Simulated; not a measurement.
The elements of this relaxed trial crystal are hidden behind letters.

```
lattice vectors (Å)
   0.0000    3.6629    3.6629
   3.6629    0.0000    3.6629
   3.6629    3.6629    0.0000
fractional positions
X 0.0000 0.0000 0.0000
Z 0.3749 0.3749 0.8753
Z 0.8753 0.3749 0.3749
Z 0.7500 0.7500 0.7500
Z 0.3749 0.3749 0.3749
Z 0.3749 0.8753 0.3749
```

Computed with DFT PBE, scalar-relativistic, plane waves, PAW. Cutoff 420 eV, Γ-centred 10×10×10 mesh (6-atom cell), Gaussian smearing of 0.10 eV, collinear spin.

* Space group: F-43m (No. 216)
* Conventional cell: a = 7.326 Å
* Volume per atom: 16.38 Å³
* Density: 3.21 g/cm³
* Energy over the elements: +0.19 eV/atom
* Gap on the 10×10×10 mesh of the 6-atom cell: 0 eV (a metal)
* Net moment per atom: 0.45 μB

Energies are uncorrected and count from the elements' standard states at the same level.

Question: X is a d-block element of period 4 and Z is a p-block element of period 3. Which elements are they?

Answer: X = Mn, Z = Al, so the formula is MnAl5. Density times volume gives a mean mass of 3.21 × 16.38/1.6605 = 31.7 u per atom, and this set has 31.6 u. Among the elements that the hints allow, noble gases aside, only these give it. Mn is surrounded by 16 Al at 3.04–3.17 Å; Al on a site of symmetry 3m has 6 Al at 2.59 Å, 3 Mn at 3.04 Å and 3 Al at 3.04 Å; Al on a site of symmetry -43m has 12 Al at 3.04 Å and 4 Mn at 3.17 Å.

Another magnetic order may lie lower. A structure relaxed within its symmetry needn't be a true minimum. Another cell of MnAl5 relaxed alike but without spin, in P2/c, lies 278 meV/atom lower, so this cell isn't the stable form at this level.

Wall time of the runs, where recorded: PBE single point (6 atoms), 4.8 s; PBE cell relaxation (3 runs, 6 to 12 atoms), 24 s to 4.1 min each. They ran on one thread of Intel Xeon at 2.7 GHz. Launch command: `dft run input.yaml --threads 1 --pin off --max-ram 2560MiB --backend cpu --events-out ev --progress --plain --runs-dir out`. The times give a sense of scale, and aren't a controlled comparison. The hosts were shared, and the program was a development build.
